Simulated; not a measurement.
In PBE in a plane-wave PAW code, PbI₂ in the trigonal phase (R-3m; Pb on 3a, I on 6c) relaxes to a = 4.674 Å, c = 23.643 Å. Pb has 6 nearest neighbours from 3.28 Å (octahedral); I has 3 nearest neighbours from 3.28 Å (trigonal pyramidal). Against the elements it lies at -0.67 eV/atom, with no fitted shifts.

The Kohn–Sham gap is 2.44 eV (indirect). The electron mass is 0.27, 0.27, 2.3 mₑ (principal values). The hole mass is 0.58, 2.2, 6.3 mₑ (principal values).

The first step of the workflow began from a Materials Project structure, measured or hypothetical; the Crystallography Open Database files this formula in space group No. 166, but the cells were not matched. It is not the phase usual at ambient conditions (space group No. 164). The cell was relaxed with PBE under the symmetry of its start; whether a distortion lowers the energy is not shown. The volume lies over 15 % above that of the usual cell of this phase: another minimum, or an error of the functional. A crystal of weakly bound layers computed without a dispersion correction: the cell and the soft elastic constants depend strongly on that. The references are the lowest solids computed at this level, not always the standard phases. Scalar-relativistic: spin–orbit coupling is off unless named, which matters more the heavier the elements.

Potentials: the later of the program's two PAW sets.
